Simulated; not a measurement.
### Question
Each is relaxed and computed with DFT-PBEsol with PAW potentials. Which is the only metal?
A) MoP, CsCl type
B) MgO, CsCl type
C) AlP, P6_222 (Al on 3d, P on 3c)
D) CaO, CsCl type

### Answer
A, MoP, CsCl type. MoP: metal; AlP: gap 0.84 eV (indirect); CaO: gap 2.69 eV (indirect); MgO: gap 2.47 eV (indirect). Constructed cells (a structure type filled with these elements, in neither database checked): MoP, CsCl type. Typed or built starts, not in the databases checked: AlP, P6_222 (Al on 3d, P on 3c). Not the usual ambient phase: AlP, P6_222 (Al on 3d, P on 3c); CaO, CsCl type; MgO, CsCl type. Unstable at this level: CaO, CsCl type; MgO, CsCl type. All cells were relaxed under the symmetry of their starts (and spin orders); stability against distortions was not tested throughout. Rows with no word on spin ran without spin polarisation. Spin–orbit coupling is left out wherever it is not named.

Potentials: the earlier of the program's two PAW sets. The files were generated under PBE; for other functionals the program regenerates the frozen cores, and for LDA and PBEsol the local potential too.
